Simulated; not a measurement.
YOF:
```cif
data_F2O2Y2
_chemical_formula_sum 'Y2 O2 F2'
_space_group_name_H-M_alt 'P 1'
_space_group_IT_number 1
_cell_length_a 6.55637
_cell_length_b 6.55637
_cell_length_c 6.55637
_cell_angle_alpha 33.123
_cell_angle_beta 33.123
_cell_angle_gamma 33.123
loop_
_space_group_symop_operation_xyz
  'x, y, z'
loop_
_atom_site_label
_atom_site_type_symbol
_atom_site_fract_x
_atom_site_fract_y
_atom_site_fract_z
_atom_site_occupancy
Y1 Y 0.74180 0.74180 0.74180 1
Y2 Y 0.25820 0.25820 0.25820 1
O1 O 0.62119 0.62119 0.62119 1
O2 O 0.37881 0.37881 0.37881 1
F1 F 0.13043 0.13043 0.13043 1
F2 F 0.86957 0.86957 0.86957 1
```

Relaxed with LDA.

**Question.** Decompose the optical modes at the zone centre into irreducible representations, and say which are infrared and Raman allowed.

**Answer.** Point group -3m: Γ_opt = 3A1g + 2A2u + 3Eg + 2Eu. Infrared: A2u, Eu. Raman: A1g, Eg.

**Question.** Assign frequencies (DFPT, the unnamed program at the LDA level (PAW); without the LO–TO term).

**Answer.** Eg 140, Eu 242, A1g 250, A2u 263, Eg 316, A1g 364, Eu 431, Eg 478, A1g 481, A2u 492 cm⁻¹.

Space group R-3m. The first step of the workflow began from a Materials Project structure, measured or hypothetical; the Crystallography Open Database files this formula in space group No. 166, but the cells were not matched. Its standing as an ambient phase is unchecked. Symmetry was held in the LDA relaxation; its stability against distortions is not shown here. No spin polarisation was allowed.

Potentials: the earlier of the program's two PAW sets. The files were generated under PBE; for other functionals the program regenerates the frozen cores, and for LDA and PBEsol the local potential too.
